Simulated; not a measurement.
Input:

Input:
```yaml
crystal:
  lattice:
    - [0.0, 5.5456007499, 5.5456007499]
    - [5.5456007499, 0.0, 5.5456007499]
    - [5.5456007499, 5.5456007499, 0.0]
  atoms:
    - { symbol: Nb, position: [0.2042666285, 0.7957333715, 0.2042666285] }
    - { symbol: Nb, position: [0.7957333715, 0.2042666285, 0.7957333715] }
    - { symbol: Nb, position: [0.2042666285, 0.7957333715, 0.7957333715] }
    - { symbol: Nb, position: [0.7957333715, 0.2042666285, 0.2042666285] }
    - { symbol: Nb, position: [0.2042666285, 0.2042666285, 0.7957333715] }
    - { symbol: Nb, position: [0.7957333715, 0.7957333715, 0.2042666285] }
    - { symbol: Co, position: [0.1669044352, 0.1669044352, 0.1669044352] }
    - { symbol: Co, position: [0.8330955648, 0.8330955648, 0.8330955648] }
    - { symbol: Co, position: [0.5007133056, 0.8330955648, 0.8330955648] }
    - { symbol: Co, position: [0.4992866944, 0.1669044352, 0.1669044352] }
    - { symbol: Co, position: [0.1669044352, 0.1669044352, 0.4992866944] }
    - { symbol: Co, position: [0.8330955648, 0.8330955648, 0.5007133056] }
    - { symbol: Co, position: [0.8330955648, 0.5007133056, 0.8330955648] }
    - { symbol: Co, position: [0.1669044352, 0.4992866944, 0.1669044352] }
    - { symbol: Co, position: [0.3812945266, 0.3812945266, 0.3812945266] }
    - { symbol: Co, position: [0.6187054734, 0.6187054734, 0.6187054734] }
    - { symbol: Co, position: [0.1438835798, 0.6187054734, 0.6187054734] }
    - { symbol: Co, position: [0.8561164202, 0.3812945266, 0.3812945266] }
    - { symbol: Co, position: [0.3812945266, 0.3812945266, 0.8561164202] }
    - { symbol: Co, position: [0.6187054734, 0.6187054734, 0.1438835798] }
    - { symbol: Co, position: [0.6187054734, 0.1438835798, 0.6187054734] }
    - { symbol: Co, position: [0.3812945266, 0.8561164202, 0.3812945266] }
    - { symbol: Si, position: [0.5, 0.5, 0.5] }
    - { symbol: Si, position: [0.0, 0.5, 0.0] }
    - { symbol: Si, position: [0.5, 0.0, 0.0] }
    - { symbol: Si, position: [0.5, 0.0, 0.5] }
    - { symbol: Si, position: [0.0, 0.5, 0.5] }
    - { symbol: Si, position: [0.0, 0.0, 0.5] }
    - { symbol: Si, position: [0.5, 0.5, 0.0] }
kpoints:
  mp_grid: { grid: [7, 7, 7] }
hamiltonian:
  xc: r2scan
  pseudopotentials: { kind: paw }
scf:
  occupations: { method: gaussian, width: 0.05 }
relax:
  f_tol: 0.01
  max_steps: 60
  cell: { stress_tol: 0.03 }
output: { eigenvalues: true }
```

Output (shortened):

```
Pseudopotential: Nb, paw, valence charge 13
Pseudopotential: Co, paw, valence charge 17
Pseudopotential: Si, paw, valence charge 4
Functional definition: r2SCAN
Crystal: 29 atoms, lattice volume = 341.095 Å³
Basis set: ecut = 500 eV, 8657 PW (Γ), exchange–correlation on 240×240×240 points (64 copies of the dense FFT grid, shifted against one another)
Bands: 227, of which v1, the nominal top of the filled ones, is band 189 counted from 1 (188 counted from 0)
Symmetry: 48 space group operations
Space group: Fm-3m (ITA 225), of the structure as read, at distance tolerance 7.0e-5 Å
k-points: 20 of 343
SCF 1 converged in 13 iterations: F = -113973.017602 eV  dr2 = 8.74e-9
relax step   1: F+E_penalty+E_count = -113973.01760217 eV  Δ(F+E_penalty+E_count) = +0.000e0 eV  max|allowed force component| = 5.431e-3 eV/Å  Δτ_max = 0.0000 Å  P = -0.034 GPa  Ω = 341.095 Å³  (13 SCF iters, dr2 threshold 1.00e-7 eV, accepted)
Crystal: 29 atoms, lattice volume = 341.064 Å³
SCF 2 converged in 10 iterations: F = -113973.017645 eV  dr2 = 3.77e-10
relax step   2: F+E_penalty+E_count = -113973.01764488 eV  Δ(F+E_penalty+E_count) = -4.271e-5 eV  max|allowed force component| = 2.531e-3 eV/Å  Δτ_max = 0.0003 Å  P = -0.008 GPa  Ω = 341.064 Å³  energy of the carried Pulay correction = +1.855e-5 eV  (10 SCF …
Crystal: 29 atoms, lattice volume = 341.064 Å³
SCF 3 converged in 6 iterations: F = -113973.017645 eV  dr2 = 2.69e-11
relax step   3: F+E_penalty+E_count = -113973.01764488 eV  Δ(F+E_penalty+E_count) = -3.492e-10 eV  max|allowed force component| = 2.531e-3 eV/Å  Δτ_max = 0.0000 Å  P = -0.009 GPa  Ω = 341.064 Å³  stress off target by 8.51e-3 GPa  SCF on the basis re-selected …
SCF converged after 6 iterations
Free energy (F): -113973.017645 eV
Harris-Foulkes:  -113973.017645 eV  (|F-HF|=0.00e0)
Internal energy: -113972.983922 eV  (E = F + TS)
E sigma→0 (E₀):  -113973.000783 eV
Entropy (-TS):   -0.033723 eV (-1.163 meV/atom)
Fermi energy:    18.461163 eV
--- Per-component energies (eV) ---
  E_band       = -4435.332218
  E_kinetic    = 10018.415118
  E_local      = -58643.641626  (includes V_loc(G=0)·N_el)
  E_nonlocal   = 8170.601737
  E_hartree    = 24999.948880
  E_xc         = -3942.639692
  E_vxc        = -5512.524190  (∫ρ·V_xc dr)
  E_paw        = -46565.887427  (= ΣΔE_a)
  E_vpaw       = -8811.413514  (= ΣTr[D̂ρ^β])
  E_aug_tail   = 0.000590  (compensation charges beyond the density's cutoff)
  E_vtau       = 343.333301  (kinetic-family band-sum trace: ∫τ·v_τ [+ j·A + Jᵃ·Aᵃ] dr)
  E_ewald      = -48003.368588
  E_core_change = -6.412914  (= ΣΔE_core)
  E_smearing   = -0.033723  (= −TS)
  E_closure    =  0.000000  (closes the sum)
  Σ components = -113973.017645   (vs F -113973.017645, Δ=0.00e0)
--- Forces (eV/Å), atoms counted from 1 ---
  atom   1  Nb     0.00000000    -0.00106786     0.00000000
  atom   2  Nb     0.00000000     0.00106786     0.00000000
  atom   3  Nb     0.00106786     0.00000000     0.00000000
  atom   4  Nb    -0.00106786     0.00000000     0.00000000
  atom   5  Nb     0.00000000     0.00000000    -0.00106786
  atom   6  Nb     0.00000000     0.00000000     0.00106786
  atom   7  Co     0.00170364     0.00170364     0.00170364
  atom   8  Co    -0.00170364    -0.00170364    -0.00170364
  atom   9  Co    -0.00170364     0.00170364     0.00170364
  atom  10  Co     0.00170364    -0.00170364    -0.00170364
  atom  11  Co    -0.00170364    -0.00170364     0.00170364
  atom  12  Co     0.00170364     0.00170364    -0.00170364
  atom  13  Co     0.00170364    -0.00170364     0.00170364
  atom  14  Co    -0.00170364     0.00170364    -0.00170364
  atom  15  Co     0.00253050     0.00253050     0.00253050
  atom  16  Co    -0.00253050    -0.00253050    -0.00253050
  atom  17  Co    -0.00253050     0.00253050     0.00253050
  atom  18  Co     0.00253050    -0.00253050    -0.00253050
  atom  19  Co    -0.00253050    -0.00253050     0.00253050
  atom  20  Co     0.00253050     0.00253050    -0.00253050
  atom  21  Co     0.00253050    -0.00253050     0.00253050
  atom  22  Co    -0.00253050     0.00253050    -0.00253050
  atom  23  Si     0.00000000     0.00000000     0.00000000
  atom  24  Si     0.00000000     0.00000000     0.00000000
  atom  25  Si     0.00000000     0.00000000     0.00000000
  atom  26  Si     0.00000000     0.00000000     0.00000000
  atom  27  Si     0.00000000     0.00000000     0.00000000
  atom  28  Si     0.00000000     0.00000000     0.00000000
  atom  29  Si     0.00000000     0.00000000     0.00000000
  max |Σ_I F_I| component: 7.37e-18 eV/Å
--- Stress (GPa, compression-positive) ---
       -0.008510       0.000000       0.000000
        0.000000      -0.008510       0.000000
        0.000000       0.000000      -0.008510
  P = ⅓ Tr σ = -0.0085 GPa (-0.085 kbar)
--- Band table (eV; the first three rows and the last of 20) ---
  k-point 0: bands = ["-79.9005", "-79.8976", "-79.8840", "-79.8840", "-79.8840", "-79.8836", "-79.8836", "-79.8836", "-79.8719", "-79.8719", "-79.8719", "-79.8702", "-79.8680", "-79.8680", "-79.8680", "-79.8594", "-41.8514", "-41.8491", "-41.8491", …
  k-point 1: bands = ["-79.9003", "-79.8977", "-79.8841", "-79.8840", "-79.8840", "-79.8835", "-79.8835", "-79.8835", "-79.8729", "-79.8719", "-79.8719", "-79.8694", "-79.8680", "-79.8680", "-79.8676", "-79.8597", "-41.8548", "-41.8491", "-41.8491", …
  k-point 2: bands = ["-79.8999", "-79.8981", "-79.8844", "-79.8840", "-79.8840", "-79.8835", "-79.8835", "-79.8834", "-79.8740", "-79.8719", "-79.8719", "-79.8689", "-79.8680", "-79.8680", "-79.8660", "-79.8605", "-41.8583", "-41.8493", "-41.8493", …
  k-point 19: bands = ["-79.8989", "-79.8988", "-79.8851", "-79.8841", "-79.8838", "-79.8837", "-79.8835", "-79.8831", "-79.8754", "-79.8719", "-79.8709", "-79.8703", "-79.8680", "-79.8650", "-79.8641", "-79.8635", "-41.8630", "-41.8499", "-41.8469", …
--- Relaxed structure (2 steps of the walk, 2 accepted, 1 SCFs on fresh bases) ---
  F+E_penalty+E_count = -113973.01764488 eV   max|allowed force component| = 2.531e-3 eV/Å   (the final SCF, on the basis selected at the relaxed cell)
  cell:  # Å, volume = 341.0637 Å³
    - [0.0, 5.545428973421981, 5.545428973421981]
    - [5.545428973421981, 0.0, 5.545428973421981]
    - [5.545428973421981, 5.545428973421981, 0.0]
  atoms:
    - { symbol: Nb, position: [0.20428459994588855, 0.7957154000541115, 0.20428459994588855] }
    - { symbol: Nb, position: [0.7957154000541115, 0.20428459994588855, 0.7957154000541116] }
    - { symbol: Nb, position: [0.20428459994588855, 0.7957154000541115, 0.7957154000541116] }
    - { symbol: Nb, position: [0.7957154000541115, 0.20428459994588855, 0.20428459994588855] }
    - { symbol: Nb, position: [0.20428459994588855, 0.20428459994588855, 0.7957154000541115] }
    - { symbol: Nb, position: [0.7957154000541115, 0.7957154000541115, 0.20428459994588855] }
    - { symbol: Co, position: [0.16691311543416434, 0.16691311543416434, 0.16691311543416434] }
    - { symbol: Co, position: [0.8330868845658357, 0.8330868845658357, 0.8330868845658357] }
    - { symbol: Co, position: [0.500739346302493, 0.8330868845658357, 0.8330868845658357] }
    - { symbol: Co, position: [0.49926065369750705, 0.16691311543416434, 0.16691311543416432] }
    - { symbol: Co, position: [0.16691311543416434, 0.16691311543416434, 0.49926065369750705] }
    - { symbol: Co, position: [0.8330868845658357, 0.8330868845658357, 0.500739346302493] }
    - { symbol: Co, position: [0.8330868845658357, 0.500739346302493, 0.8330868845658357] }
    - { symbol: Co, position: [0.16691311543416434, 0.49926065369750705, 0.16691311543416432] }
    - { symbol: Co, position: [0.381308300939705, 0.381308300939705, 0.381308300939705] }
    - { symbol: Co, position: [0.6186916990602951, 0.6186916990602951, 0.6186916990602951] }
    - { symbol: Co, position: [0.14392490281911496, 0.6186916990602951, 0.618691699060295] }
    - { symbol: Co, position: [0.8560750971808849, 0.381308300939705, 0.381308300939705] }
    - { symbol: Co, position: [0.381308300939705, 0.381308300939705, 0.8560750971808849] }
    - { symbol: Co, position: [0.6186916990602951, 0.6186916990602951, 0.14392490281911496] }
    - { symbol: Co, position: [0.6186916990602951, 0.14392490281911496, 0.618691699060295] }
    - { symbol: Co, position: [0.381308300939705, 0.8560750971808849, 0.381308300939705] }
    - { symbol: Si, position: [0.5, 0.5, 0.5] }
    - { symbol: Si, position: [0.0, 0.5, 0.0] }
    - { symbol: Si, position: [0.5, 0.0, 0.0] }
    - { symbol: Si, position: [0.5, 0.0, 0.5] }
    - { symbol: Si, position: [0.0, 0.5, 0.5] }
    - { symbol: Si, position: [0.0, 0.0, 0.5] }
    - { symbol: Si, position: [0.5, 0.5, 0.0] }
```

Cost: roughly 9 core-minutes on shared cores.

The first step of the workflow began from a Materials Project structure, measured or hypothetical; the Crystallography Open Database copy checked does not list it. Its standing as an ambient phase is unchecked. The cell was relaxed with r²SCAN under the symmetry of its start; its stability against distortions is not shown here. No spin polarisation was allowed. Scalar-relativistic: spin–orbit coupling is off unless named, which matters more the heavier the elements.

Potentials: the later of the program's two PAW sets.

The program is a plane-wave DFT code.
